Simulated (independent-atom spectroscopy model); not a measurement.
**X-ray reflectivity of Ta / PbS / SrTiO₃**

Calculated: specular X-ray reflectivity by Parratt recursion with Névot-Croce roughness and Henke factors; no beam divergence or background; θ is the grazing angle of incidence, not 2θ. Photon energy 8047.8 eV; layers from the top.

| layer | density (g/cm³) | thickness (nm) | roughness of its top (nm) |
| --- | --- | --- | --- |
| Ta | 15.9 | 1.68 | 0.56 |
| PbS | 7.57 | 12.6 | 0.28 |
| SrTiO₃ | 5.12 | substrate | 0.57 |

(θ (°), log₁₀ R): (0.100, -0.02), (0.150, -0.03), (0.200, -0.05), (0.250, -0.07), (0.300, -0.11), (0.350, -0.26), (0.400, -0.57), (0.450, -1.00), (0.500, -1.15), (0.550, -1.20), (0.600, -1.34), (0.650, -1.54), (0.700, -1.72), (0.750, -1.78), (0.800, -1.81), (0.850, -1.88), (0.900, -2.01), (0.950, -2.16), (1.000, -2.28), (1.050, -2.32), (1.100, -2.36), (1.150, -2.43), (1.200, -2.55), (1.250, -2.69), (1.300, -2.80), (1.350, -2.87), (1.400, -2.91), (1.450, -2.98), (1.500, -3.10), (1.550, -3.24), (1.600, -3.37), (1.650, -3.46), (1.700, -3.52), (1.750, -3.59), (1.800, -3.70), (1.850, -3.85), (1.900, -4.01), (1.950, -4.14), (2.000, -4.23), (2.050, -4.31), (2.100, -4.42), (2.150, -4.56), (2.200, -4.74), (2.250, -4.93), (2.300, -5.07), (2.350, -5.16), (2.400, -5.23), (2.450, -5.30), (2.500, -5.39), (2.550, -5.50), (2.600, -5.59), (2.650, -5.65), (2.700, -5.65), (2.750, -5.62), (2.800, -5.60), (2.850, -5.60), (2.900, -5.62), (2.950, -5.66), (3.000, -5.68), (3.050, -5.70)

The reflectivity stays below one half from 0.4° on. Away from its ends the grid shows 1 minimum deeper than 0.02 in log₁₀ R, and log₁₀ R is -5.7 at 3.05°.
